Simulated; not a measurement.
# Settings compared: YRh$_{2}$

Input:

```yaml
crystal:
  lattice:
    - [0.0, 3.766479, 3.766479]
    - [3.766479, 0.0, 3.766479]
    - [3.766479, 3.766479, 0.0]
  atoms:
    - { symbol: Rh, position: [0.625, 0.625, 0.625] }
    - { symbol: Rh, position: [0.125, 0.625, 0.625] }
    - { symbol: Rh, position: [0.625, 0.625, 0.125] }
    - { symbol: Rh, position: [0.625, 0.125, 0.625] }
    - { symbol: "Y", position: [0.0, 0.0, 0.0] }
    - { symbol: "Y", position: [0.25, 0.25, 0.25] }
  symmetry: { tolerance: 0.0003 }
kpoints:
  mp_grid: { grid: [4, 4, 4], shift: [0, 0, 0] }
magnetization:
  spin_polarized: false
scf:
  occupations: { method: fermi_dirac }
hamiltonian:
  pseudopotentials: { kind: paw }
  xc: pbesol
basis:
  ecutwfc: 420
output:
  forces: true
  stress: true
  eigenvalues: true
relax:
  max_steps: 40
  cell: {}
```

Run with:

```bash
dft run input.yaml --threads 1 --pin off --max-ram 2560MiB --backend cpu --events-out ev --progress --plain --runs-dir out
```

Origin of the cell: a known structure type with other elements, at an estimated volume, so it need not be a known compound.

The smearing width isn't typed, so it takes its default of 0.1 eV.

Output of this run (shortened):

```
Pseudopotentials: kind: paw
Pseudopotential: Rh, paw, valence charge 17, recommended cutoff 420 eV (normal), Rh.paw
Pseudopotential: Y, paw, valence charge 11, recommended cutoff 420 eV (normal), Y.paw
Functional definition: PBEsol
  exchange = pbesol_x
  correlation = pbesol_c
Crystal: 6 atoms, lattice volume = 106.865 Å³
Basis set: ecut = 420 eV, 2085 PW (Γ), exchange–correlation on 72×72×72 points (8 copies of the dense FFT grid, shifted against one another)
Bands: 54, of which v1, the nominal top of the filled ones, is band 45 counted from 1 (44 counted from 0)
Symmetry: 48 space group operations
Space group: Fd-3m (ITA 227), of the structure as read, at distance tolerance 1.4e-3 Å
k-points: 8 of 64
[… 4 lines left out …]
Initial density: superposition of atomic densities (neutral atoms: chi_scale 0, normalization atom), corrected by the library's trained network
Functional: x = pbesol(κ = 0.804, μ = 0.123457), c = pbesol(β = 0.046)
SCF iter   1: F=—  HF=-32949.433360 eV  Δρ=1.39e-2  dr2=3.42e-1
SCF iter   2: F=—  HF=-32949.397780 eV  Δρ=5.46e-3  dr2=6.23e-2
SCF iter   3: F=—  HF=-32949.389576 eV  Δρ=1.01e-3  dr2=1.89e-3
SCF iter   4: F=—  HF=-32949.389231 eV  Δρ=1.99e-4  dr2=1.08e-4
SCF iter   5: F=—  HF=-32949.389212 eV  Δρ=5.02e-5  dr2=2.19e-6
SCF iter   6: F=—  HF=-32949.389215 eV  Δρ=1.15e-5  dr2=1.74e-7
SCF iter   7: F=-32949.389215 eV  HF=-32949.389215 eV  Δρ=2.67e-6  dr2=9.69e-9
relax step   1: F+E_penalty+E_count = -32949.389215 eV  Δ(F+E_penalty+E_count) = +0.000e0 eV  max|allowed force component| = 9.637e-18 eV/Å  Δτ_max = 0.0000 Å  P = -5.358 GPa  Ω = 106.865 Å³ […]
relax step   2: F+E_penalty+E_count = -32949.347248 eV  Δ(F+E_penalty+E_count) = +4.197e-2 eV  max|allowed force component| = 1.706e-17 eV/Å  Δτ_max = 0.0000 Å  P = +8.122 GPa  Ω = 99.009 Å³ […]
relax step   3: F+E_penalty+E_count = -32949.450773 eV  Δ(F+E_penalty+E_count) = -6.156e-2 eV  max|allowed force component| = 1.311e-17 eV/Å  Δτ_max = 0.0000 Å  P = -0.440 GPa  Ω = 103.598 Å³ […]
relax step   4: F+E_penalty+E_count = -32949.451217 eV  Δ(F+E_penalty+E_count) = -4.444e-4 eV  max|allowed force component| = 1.340e-17 eV/Å  Δτ_max = 0.0000 Å  P = -0.004 GPa  Ω = 103.334 Å³ […]
relax step   5: F+E_penalty+E_count = -32949.450079 eV  Δ(F+E_penalty+E_count) = +1.138e-3 eV  max|allowed force component| = 1.725e-17 eV/Å  Δτ_max = 0.0000 Å  P = +0.002 GPa  Ω = 103.334 Å³  stress off target by 2.41e-3 GPa […]
SCF 5 converged in 8 iterations: F = -32949.450079 eV  dr2 = 3.94e-16
basis re-selected at this cell: Δ(F+E_penalty+E_count) = +1.138e-3 eV, ΔP = +0.007 GPa vs the last step (what re-selecting the basis moved, of the pressure what is left beyond the Pulay corre […]
SCF converged after 8 iterations
Free energy (F): -32949.450079 eV
Harris-Foulkes:  -32949.450079 eV  (|F-HF|=0.00e0)
Internal energy: -32949.307450 eV  (E = F + TS)
E sigma→0 (E₀):  -32949.378765 eV
Entropy (-TS):   -0.142629 eV (-23.772 meV/atom)
Fermi energy:    17.763816 eV
--- Per-component energies (eV) ---
  E_band       = -673.657915
  E_kinetic    = 2911.690810
  E_local      = -9141.473273  (includes V_loc(G=0)·N_el)
  E_nonlocal   = 1530.991991
  E_hartree    = 3368.822714
  E_xc         = -1230.254084
  E_vxc        = -1514.012639  (∫ρ·V_xc dr)
  E_paw        = -19643.678548  (= ΣΔE_a)
  E_vpaw       = -1198.503539  (= ΣTr[D̂ρ^β])
  E_aug_tail   = 0.003309  (compensation charges beyond the density's cutoff)
  E_ewald      = -10746.812714
  E_core_change = 1.402344  (= ΣΔE_core)
  E_smearing   = -0.142629  (= −TS)
  Σ components = -32949.450079   (vs F -32949.450079, Δ=0.00e0)
--- Forces (eV/Å), atoms counted from 1 ---
  atom   1  Rh     0.000000    -0.000000    -0.000000
  atom   2  Rh     0.000000     0.000000     0.000000
  atom   3  Rh     0.000000     0.000000    -0.000000
  atom   4  Rh     0.000000    -0.000000    -0.000000
  atom   5  Y      0.000000     0.000000     0.000000
  atom   6  Y     -0.000000    -0.000000    -0.000000
  max |Σ_I F_I| component: 6.94e-18 eV/Å
--- Stress (GPa, compression-positive) ---
        0.002413      -0.000000       0.000000
       -0.000000       0.002413      -0.000000
        0.000000      -0.000000       0.002413
  P = ⅓ Tr σ = 0.0024 GPa (0.024 kbar)
--- Relaxed structure (4 steps of the walk, 3 accepted, 1 SCFs on fresh bases) ---
  F+E_penalty+E_count = -32949.450079 eV   max|allowed force component| = 1.725e-17 eV/Å   (the final SCF, on the basis selected at the relaxed cell)
  cell:  # Å, volume = 103.3344 Å³
    - [0.0, 3.724531, 3.724531]
    - [3.724531, 0.0, 3.724531]
    - [3.724531, 3.724531, 0.0]
  atoms:
    - { symbol: Rh, position: [0.625000, 0.625000, 0.625000] }
    - { symbol: Rh, position: [0.125000, 0.625000, 0.625000] }
    - { symbol: Rh, position: [0.625000, 0.625000, 0.125000] }
    - { symbol: Rh, position: [0.625000, 0.125000, 0.625000] }
    - { symbol: Y, position: [0.0, 0.0, 0.0] }
    - { symbol: Y, position: [0.25, 0.25, 0.25] }
```

The same input was run again with these changes:

1. `scf.convergence.dr2_threshold` default → 1.0e-09; `hamiltonian.hubbard` default → { sites: [{ species: Rh, l: d, u_eff: 1.0 }], double_counting: fll }; `kpoints.mp_grid.grid` [4, 4, 4] → [6, 6, 6]
2. `scf.occupations.method` fermi_dirac → tetrahedron; `basis.ecutwfc` 420 → "40.4 Ry"; `hamiltonian.xc` pbesol → r2scan
3. `scf.lower_state_search` default → standard
4. `magnetization` { spin_polarized: false } → { spin_polarized: true } (starts: flip); `scf.mixing.algorithm` default → broyden; `scf.mixing.beta` default → 0.9; typed moments: none

| run | end | SCF iterations | volume (Å³/atom) | max force component (eV/Å) | moment (μB) | ΔE(σ→0) (meV/atom) |
| --- | --- | --- | --- | --- | --- | --- |
| base | converged | 37 | 17.22 | 0.000 | – | 0 |
| 1 | converged | 38 | 17.20 | 0.000 | – | – |
| 2 | converged | 40 | 17.59 | 0.000 | – | – |
| 3 | converged | 44 | 17.22 | 0.000 | – | 0.00 |
| 4 | converged | 46 | 17.22 | 0.000 | 0.00 | 0.00 |

Energies are compared only where functional, datasets, charge and starting cell are the same.

Caveats of the base run: no moments, though an odd count or open d shells may carry them; the k mesh is coarse if the cell is a metal; the relaxation held the start's symmetry, so the end may be a saddle point.

Run 2: forces and stress under tetrahedra may miss the slope of the energy.
Run 3: the end state was compared with a single point and may differ.
Run 4: spin is on but no moment was typed.

Time of the base run: 16 s on 1 thread of Arm Neoverse V1, on a shared host, peak memory 0.38 GiB, from the program's own first density.
